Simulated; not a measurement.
## Settings and field gradients in Na₂WO₄

Cell: a computed structure from the Materials Project (it need not be an observed phase), atoms as given.

```cif
data_Na2WO4
_symmetry_space_group_name_H-M 'Fd-3m:1'
_symmetry_Int_Tables_number 227
_cell_length_a 9.0749
_cell_length_b 9.0749
_cell_length_c 9.0749
_cell_angle_alpha 90.000
_cell_angle_beta 90.000
_cell_angle_gamma 90.000
loop_
_atom_site_label
_atom_site_type_symbol
_atom_site_symmetry_multiplicity
_atom_site_Wyckoff_symbol
_atom_site_fract_x
_atom_site_fract_y
_atom_site_fract_z
Na Na 16 d 0.1250 0.3750 0.8750
W W 8 a 0.7500 0.7500 0.2500
O O 32 e 0.8641 0.6359 0.1359
```

One atom of each set is listed; the run and its k-mesh use a cell of 14 atoms with edges of 6.42, 6.42, 6.42 Å.

Reference run. The numbers come from a DFT calculation (PBE, plane waves and PAW, scalar-relativistic, 420 eV cutoff, Γ-centred 4×4×4 k-points, Fermi–Dirac smearing 0.02 eV).

It gives V_zz (10²¹ V/m²) O 2.11 (η 0.00), Na 0.94 (η 0.00), among others. Each of these runs changes the input as listed (caps on SCF iterations aside):

A. hamiltonian.dispersion: not typed → d4; scf.n_extra_bands: not typed → 16; hamiltonian.hubbard: not typed → {sites: [{species: W, l: d, u_eff: 1.0}], double_counting: fll}
B. total_charge: not typed → -1

Question: Which of these changes matter for the gradients?

Answer: 

```json
{"run": "A", "O V_zz (η)": "2.14 (0.00)", "Na V_zz (η)": "0.94 (0.00)", "largest change of a gradient tensor, all atoms": "0.03", "note": "converged"}
{"run": "B", "O V_zz (η)": "2.39 (0.00)", "Na V_zz (η)": "1.02 (0.00)", "largest change of a gradient tensor, all atoms": "0.29", "note": "converged; cell charge -1 on a uniform background; no gap left; odd number of electrons without spin polarisation"}
```

Run B moves them most, on O (V_zz from 2.11 to 2.39).


On the reference run: Without spin–orbit coupling the gradients at and beside W can be off by some per cent, at some sites by more.

Time and hardware: 3 timed runs behind this (inputs of 14 atoms) took 4.8 to 6.7 s of wall time each, on one thread of AMD EPYC 9R45 (Zen 5). Launch command: `dft run input.yaml --threads 1 --pin off --max-ram 2560MiB --backend cpu --events-out ev --progress --plain --runs-dir out`. The hosts were shared, and the program was a development build.
